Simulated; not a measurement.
PbSe (rock salt, Fm-3m), plane-wave PAW PBE+D3(BJ). The conduction-band minimum lies at L, with 4 equivalent valleys. Second derivatives d²E/dk² of the lowest band at one valley (eV·Å²), along Cartesian directions:

```csv
direction,d²E/dk²
[100],65.25
[010],65.25
[001],65.25
[110],67.40
[101],63.24
[011],63.24
```

Q: Find the principal effective masses, the density-of-states mass and the conductivity mass.

A: Off-diagonal terms follow from H_xy = H[110] − (H_xx + H_yy)/2, and m*/mₑ = 7.620 eV·Å² over each eigenvalue: 0.11, 0.12, 0.12. One valley's DOS mass (m₁m₂m₃)^(1/3) = 0.12, conductivity mass 3/(Σ 1/mᵢ) = 0.12 mₑ.

Q: What effective density of states Nc follows at 300 K for parabolic valleys?

A: Nc = 2.509e19 × 4 × (0.12)^(3/2) ≈ 4.2e18 cm⁻³.

The cell was relaxed with PBE+D3(BJ) under the symmetry of its start; of distortions, only those at the zone centre were tested. The volume moved by -18 % from the start of the relaxation. Spin–orbit coupling is left out wherever it is not named.

Potentials: the later of the program's two PAW sets.

Edges and masses are those of Kohn–Sham bands, whose gap is no quasiparticle gap.
